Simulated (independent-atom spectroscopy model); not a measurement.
Calculated core-loss signals from Born partial cross sections, each subshell integrated from its own tabulated edge; fine structure, white lines and giant resonances are missing. Listed are K, p, d and f edges from 35 to 3200 eV; where a pair is split by more than 0.35 of the window only the lower edge is given, and overlap of windows is ignored. Conditions: 100 keV beam, collection semi-angle 20 mrad, window 100 eV.

Q: Every element of the compound shows at least one peak. Which elements are present, and in what ratio?

| edge (eV) | relative intensity |
| --- | --- |
| 42 | 100.0 |
| 295 | 27.7 |
| 574 | 6.1 |
| 685 | 3.5 |

In this model the signal per atom, relative to the largest, is 1.00 for the peak at 42, 0.277 for the peak at 295, 0.0116 for the peak at 685.

A: KCrF₃. Assignments: 42 Cr M2,3, 295 K L2,3, 574 Cr L2,3, 685 F K. Intensity over signal per atom gives Cr 100.0/1.00 ≈ 100, K 27.7/0.277 ≈ 100, F 3.5/0.0116 ≈ 300, in the ratio 1 : 1 : 3.
